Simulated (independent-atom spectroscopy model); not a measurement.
Ion backscattering of Cs₂HgAuBr₆

Material: Cs₂HgAuBr₆, density 5.451 g/cm³ (from a DFT-relaxed cell). Calculated for a thin film: kinematic factor at the mean atomic weight, Rutherford cross section in the laboratory frame with L'Ecuyer screening, area = atoms × cross section. Energy loss, isotope splitting and nuclear resonances are left out, resolution is ideal, and atoms about as light as the ion give no peak.

Conditions: 0.2 MeV ¹H ions, scattering angle 160°.

```
energy (keV)  assignment  relative intensity  kinematic factor  cross section (b/sr)
       190.5          Br               100.0            0.9523                  41.0
       194.2          Cs                80.4            0.9710                  98.8
       196.1          Au                80.1            0.9804                   197
       196.1          Hg                82.0            0.9807                   202
```
